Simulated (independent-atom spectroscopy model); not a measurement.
Calculated for a thin film: kinematic factor at the mean atomic weight, Rutherford cross section in the laboratory frame with L'Ecuyer screening, area = atoms × cross section. Energy loss, isotope splitting and nuclear resonances are left out, resolution is ideal, and atoms about as light as the ion give no peak. Conditions: 2 MeV ⁴He ions, scattering angle 170°.

Task: Which composition gives this spectrum?

```tsv
energy (keV)	relative intensity
725	4.4
856	1.1
1434	7.4
1834	83.6
1850	100.0
```

In this model the signal per atom, relative to the largest, is 0.00874 for the peak at 725, 0.0115 for the peak at 856, 0.0739 for the peak at 1434, 0.836 for the peak at 1834, 1.00 for the peak at 1850.

A. TiTlWO₅F
B. Ti₂Tl₂W₂O₅F₂
C. Ti₂Tl₂W₃O₅F₂
D. Ti₂Tl₂W₂O₇F₃

Result: A. Assignments: 725 O, 856 F, 1434 Ti, 1834 W, 1850 Tl. Intensity over signal per atom gives O 4.4/0.00874 ≈ 500, F 1.1/0.0115 ≈ 100, Ti 7.4/0.0739 ≈ 100, W 83.6/0.836 ≈ 100, Tl 100.0/1.00 ≈ 100, in the ratio 5 : 1 : 1 : 1 : 1.
